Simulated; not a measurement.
ZnS (NiAs type, P6_3/mmc) under volume change, plane-wave PAW r²SCAN, shape and atoms relaxed at each volume.

| V (Å³/atom) | E − E(relaxed) (meV/atom) | P (GPa) | gap on the k-mesh (eV) |
|---|---|---|---|
| 14.932 | 48.0 | 11.33 | 0.72 |
| 15.424 | [?] | [?] | [?] |
| 15.917 | 4.7 | 3.17 | 0.80 |
| 16.409 | 0.0 | 0.00 | 0.82 |
| 16.901 | [?] | [?] | [?] |
| 17.394 | 16.2 | -5.00 | 0.85 |
| 17.886 | 34.6 | -6.95 | 0.86 |

Complete the blanks.


- 16.901, E − E(relaxed) (meV/atom): 4.3
- 16.901, P (GPa): -2.70
- 16.901, gap on the k-mesh (eV): 0.84
- 15.424, E − E(relaxed) (meV/atom): 20.1
- 15.424, P (GPa): 6.92
- 15.424, gap on the k-mesh (eV): 0.76

What does a third-order Birch–Murnaghan fit give for V₀, B₀ and B′?

V₀ = 16.41 Å³/atom, B₀ = 97.5 GPa, B′ = 4.4.

How does the gap respond to pressure near equilibrium?

dE_g/d ln V ≈ 0.7 eV, so dE_g/dP = −(dE_g/d ln V)/B₀ ≈ -7.6 meV/GPa (for the gap sampled on this mesh).

The start of the workflow was typed in or built on a structure type; neither database checked (COD, Materials Project) lists it. It is not the phase usual at ambient conditions (space group No. 186, 216). The cell was relaxed with r²SCAN under the symmetry of its start; its stability against distortions is not shown here.

Potentials: the earlier of the program's two PAW sets. The files were generated under PBE; for other functionals the program regenerates the frozen cores, and for LDA and PBEsol the local potential too.
